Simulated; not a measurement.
CaB6 in space group Pm-3m (No. 221; Ca on 1b, B on 6e) at seven volumes, the unnamed program at the LDA level (PAW), atoms relaxed at each in a fixed cubic cell. One row is withheld.

| V (Å³/atom) | P (GPa) |
|---|---|
| 8.879 | 18.03 |
| 9.172 | 11.22 |
| 9.465 | 5.29 |
| 9.757 | 0.07 |
| 10.050 | -4.38 |
| 10.343 | -8.29 |
| 10.636 | ? |

Q: Fit the shown pressures and predict the withheld one.

A: P = (3/2)B₀(x^(7/2) − x^(5/2))[1 + (3/4)(B′ − 4)(x − 1)] with x = (V₀/V)^(2/3). Least squares on the six rows gives V₀ = 9.764 Å³/atom, B₀ = 160 GPa, B′ = 3.62. At V = 10.636, x = 0.9446 and P = -11.72 GPa. The run itself gave -11.70 GPa.

The LDA relaxation kept the symmetry of its start; of distortions, only those at the zone centre were tested.

Potentials: the later of the program's two PAW sets.
